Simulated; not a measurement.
How far is this Mg3CdSe4 from the hull?

All numbers below come from an electronic-structure code, DFT PBE, scalar-relativistic, plane waves, PAW. All cells share a 420 eV cutoff and Γ-centred k meshes spaced at most about 0.3 Å⁻¹ (2π included). No spin polarisation.

Formation energies are uncorrected and refer to the elements' standard structures at the same level.

Temperature and zero-point effects are left out. The reference form of Se is held partly by dispersion forces, which this level lacks.

The competitors are the elements and 15 reference phases of this chemical system (from databases or known types, among them CdSe, CdSe2, Mg15Cd, Mg2Cd, Mg3Cd, Mg5Cd, Mg5Se, Mg7Cd), relaxed at the same level; other known phases may be missing.

The candidate was reached from: Mg and Cd ordered on rock salt sites.

```
Mg Cd Se
1.0
     3.94046    0.00000    0.00000
     0.00000    3.94046    0.00000
     0.00000    0.00000   11.16933
Mg Cd Se
3 1 4
Direct
  0.50000 0.50000 0.25336
  0.00000 0.00000 0.50000
  0.50000 0.50000 0.74664
  0.00000 0.00000 0.00000
  0.00000 0.00000 0.25567
  0.50000 0.50000 0.50000
  0.00000 0.00000 0.74433
  0.50000 0.50000 0.00000
```

Question: Where does it stand against these competitors?

Answer: Not stable. Its formation energy is -1.040 eV/atom. The lowest competing mixture at this composition is this:

| phase | space group | source | share of atoms | ΔE_f (eV/atom) |
| --- | --- | --- | --- | --- |
| CdSe | F-43m (No. 216) | Materials Project | 0.2500 | -0.633 |
| MgSe | P6_3mc (No. 186) | Materials Project | 0.7500 | -1.261 |

The mixture lies at -1.104 eV/atom, and the candidate lies 64 meV/atom above it. The candidate matches no cell in the subsets of the Crystallography Open Database and the Materials Project at hand. It is metastable at best. Checks: no imaginary mode on a 2×2×1 q mesh.
